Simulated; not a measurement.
CoPtO₂:
```cif
data_Co3O6Pt3
_chemical_formula_sum 'Co3 Pt3 O6'
_space_group_name_H-M_alt 'R-3m :H'
_space_group_IT_number 166
_space_group_name_Hall '-R 3 2"'
_cell_length_a 2.78283
_cell_length_b 2.78283
_cell_length_c 17.56123
_cell_angle_alpha 90.000
_cell_angle_beta 90.000
_cell_angle_gamma 120.000
loop_
_atom_site_label
_atom_site_type_symbol
_atom_site_symmetry_multiplicity
_atom_site_Wyckoff_symbol
_atom_site_fract_x
_atom_site_fract_y
_atom_site_fract_z
_atom_site_occupancy
Co1 Co 3 b 0.00000 0.00000 0.50000 1
Pt1 Pt 3 a 0.00000 0.00000 0.00000 1
O1 O 6 c 0.00000 0.00000 0.11230 1
```
(The calculation used a cell of 4 atoms; values per cell refer to that cell.)

Relaxed with LDA.

### Question
Decompose the optical modes at the zone centre into irreducible representations, and say which are infrared and Raman allowed.

### Answer
Point group -3m: Γ_opt = A1g + 2A2u + Eg + 2Eu. Infrared: A2u, Eu. Raman: A1g, Eg.

### Question
Assign frequencies (DFPT, plane-wave PAW LDA).

### Answer
Eu 166, A2u 305, Eg 515, Eu 699, A2u 719, A1g 729 cm⁻¹.

The LDA relaxation kept the symmetry of its start; of distortions, only those at the zone centre were tested. No spin polarisation was allowed. No Hubbard U is applied. Without spin polarisation and U, an open-shell compound can come out a false metal. As this level gives no gap, phonon frequencies hold no LO–TO term and depend on the k-mesh and smearing (Fermi–Dirac, 0.1 eV here). Scalar-relativistic: spin–orbit coupling is off unless named, which matters more the heavier the elements.

Potentials: the later of the program's two PAW sets.
